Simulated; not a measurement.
TiNF:
```cif
data_F4N4Ti4
_chemical_formula_sum 'Ti4 N4 F4'
_space_group_name_H-M_alt 'I41md'
_space_group_IT_number 109
_space_group_name_Hall 'I 4bw -2'
_cell_length_a 3.81712
_cell_length_b 3.81712
_cell_length_c 9.77087
_cell_angle_alpha 90.000
_cell_angle_beta 90.000
_cell_angle_gamma 90.000
loop_
_atom_site_label
_atom_site_type_symbol
_atom_site_symmetry_multiplicity
_atom_site_Wyckoff_symbol
_atom_site_fract_x
_atom_site_fract_y
_atom_site_fract_z
_atom_site_occupancy
Ti1 Ti 4 a 0.00000 0.00000 0.59934 1
N1 N 4 a 0.00000 0.00000 0.41666 1
F1 F 4 a 0.00000 0.00000 0.85900 1
```
(The calculation used a cell of 6 atoms; values per cell refer to that cell.)

Relaxed at zero pressure with LDA in a plane-wave PAW code.

Q: The volume is raised by 6 % and shape and atoms relax at that volume. What pressure results, and how do the axes share the change?

A: -7.4 GPa; a 1.1 %, b 1.1 %, c 3.6 %; the energy rises by 17 meV/atom.

Q: The gap sampled on the k-mesh is 1.61 eV before. And after?

A: 1.57 eV.

Q: Give the new structure.

A: 
Space group I4₁md (No. 109); a = b = 3.8606 Å, c = 10.1249 Å, α = β = γ = 90.00°

| atom | site | symmetry | x | y | z |
|---|---|---|---|---|---|
| Ti | 4a | 2mm. | 0.0000 | 0.0000 | 0.5979 |
| N | 4a | 2mm. | 0.0000 | 0.0000 | 0.4205 |
| F | 4a | 2mm. | 0.0000 | 0.0000 | 0.8566 |

The phase is kept; no other phase was compared at this pressure.

Space group I4_1md. The workflow started from a Materials Project entry (that database holds measured and hypothetical structures alike); the Crystallography Open Database copy checked does not list it. Its standing as an ambient phase is unchecked. The LDA relaxation kept the symmetry of its start; its stability against distortions is not shown here. The run is not spin-polarised.

Potentials: the later of the program's two PAW sets.
